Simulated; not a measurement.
KBr (rock salt, Fm-3m) at seven volumes, plane-wave PAW PBEsol, scaled uniformly. One row is withheld.

```json
[
 {"V (Å³/atom)": "31.966", "P (GPa)": "?", "gap on the k-mesh (eV)": "?"},
 {"V (Å³/atom)": "33.020", "P (GPa)": "1.11", "gap on the k-mesh (eV)": "4.50"},
 {"V (Å³/atom)": "34.074", "P (GPa)": "0.51", "gap on the k-mesh (eV)": "4.42"},
 {"V (Å³/atom)": "35.127", "P (GPa)": "0.00", "gap on the k-mesh (eV)": "4.34"},
 {"V (Å³/atom)": "36.181", "P (GPa)": "-0.42", "gap on the k-mesh (eV)": "4.27"},
 {"V (Å³/atom)": "37.235", "P (GPa)": "-0.77", "gap on the k-mesh (eV)": "4.20"},
 {"V (Å³/atom)": "38.289", "P (GPa)": "-1.07", "gap on the k-mesh (eV)": "4.13"}
]
```

Q: Fit the shown pressures and predict the withheld one.

A: P = (3/2)B₀(x^(7/2) − x^(5/2))[1 + (3/4)(B′ − 4)(x − 1)] with x = (V₀/V)^(2/3). Least squares on the six rows gives V₀ = 35.134 Å³/atom, B₀ = 15.4 GPa, B′ = 4.93. At V = 31.966, x = 1.0650 and P = 1.84 GPa. The run itself gave 1.84 GPa.

Q: Do the same for the gap.

A: A parabola in y = ln(V/V₀) gives E_g = 4.34 + (-2.5)y + (1)y² eV; at y = -0.0945 that is 4.58 eV. The run gave 4.59 eV.

Symmetry was held in the PBEsol relaxation. Spin–orbit coupling is left out wherever it is not named.

Potentials: the later of the program's two PAW sets.
